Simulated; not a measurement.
AlN:
```
AlN
1.0
    0.00000     2.02263     2.02263
    2.02263     0.00000     2.02263
    2.02263     2.02263     0.00000
Al N
1 1
Direct
  0.50000   0.50000   0.50000
  0.00000   0.00000   0.00000
```

x, y and z are the axes in which the lattice vectors are written.

Question: Give the high-frequency dielectric tensor and the Born effective charge tensors of the independent atoms from DFPT, plane-wave PAW PBEsol.

Answer: 
ε∞:
```
5.17  0.00  0.00
0.00  5.17  0.00
0.00  0.00  5.17
```
Z* of atom 1 (Al), rows: field, columns: displacement, in e:
```
2.97  0.00  0.00
0.00  2.97  0.00
0.00  0.00  2.97
```
Z* of atom 2 (N), rows: field, columns: displacement, in e:
```
-2.97   0.00   0.00
 0.00  -2.97   0.00
 0.00   0.00  -2.97
```

Born charges measure polarisation by displacement and can exceed static charges by far.

Space group Fm-3m (rock salt). This is a known high-pressure phase of the composition, computed here at zero pressure and temperature. Symmetry was held in the PBEsol relaxation; whether a distortion lowers the energy is not shown.

Potentials: the later of the program's two PAW sets.
